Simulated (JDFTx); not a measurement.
- surface: Fe2Si(0001), Fe outermost, slab composition Fe5Si2
- bulk: Fe2Si, P-3m1, lattice of mp-22787 (not re-optimised)
- slab: 7 atoms in 7 planes, 1x1, 4.6 Å between the outermost planes
- in-plane cell: 3.900 × 3.900 Å, 13.17 Å²
- cell height: 20.8 Å
- sampling: 8×8×1 k mesh, Fermi smearing 0.004 Ha, spin-polarised from a ferromagnetic start

Whether this polymorph is the ambient one wasn't checked.

Profiles through the double layer of this slab, charged, in linear PCM (GLSSA13), water, 0.5 M NaCl; PBE, GBRV ultrasoft potentials, plane waves to 20/100 Ha, JDFTx (a modified build). z is the height above the outermost atoms, φ the plane-averaged electrostatic potential energy of an electron (zero in the bulk liquid), ρ_b the bound charge of solvent and ions, s the cavity shape function (0 in the solid, 1 in the liquid).

| z (Å) | n (e/Å³) | s | φ (eV) | ρ_b (10⁻³ e/Å³) |
|---|---|---|---|---|
| 0.92 | 0.0849 | 0.00 | -1.497 | 0.09 |
| 1.38 | 0.0260 | 0.00 | -0.254 | 1.89 |
| 1.84 | 0.0091 | 0.03 | 0.024 | 3.46 |
| 2.30 | 0.0034 | 0.32 | 0.051 | 2.84 |
| 2.76 | 0.0013 | 0.85 | 0.045 | 1.46 |
| 3.23 | 0.0005 | 0.99 | 0.041 | 0.57 |
| 3.69 | 0.0002 | 1.00 | 0.037 | 0.23 |
| 4.15 | 0.0001 | 1.00 | 0.033 | 0.10 |
| 4.61 | 0.0000 | 1.00 | 0.030 | 0.04 |
| 5.08 | 0.0000 | 1.00 | 0.027 | 0.02 |
| 5.54 | 0.0000 | 1.00 | 0.024 | 0.01 |
| 6.00 | 0.0000 | 1.00 | 0.022 | 0.01 |
| 6.46 | 0.0000 | 1.00 | 0.019 | 0.01 |
| 6.92 | 0.0000 | 1.00 | 0.017 | 0.01 |
| 7.39 | 0.0000 | 1.00 | 0.016 | 0.00 |
| 7.85 | 0.0000 | 1.00 | 0.014 | 0.00 |

Is the electrode positively or negatively charged, and roughly by how much?

Negatively: σ = -8.0 μC/cm² per face. The liquid's bound charge is of the opposite sign overall, and far from the surface φ decays with the screening length (4.3 Å).
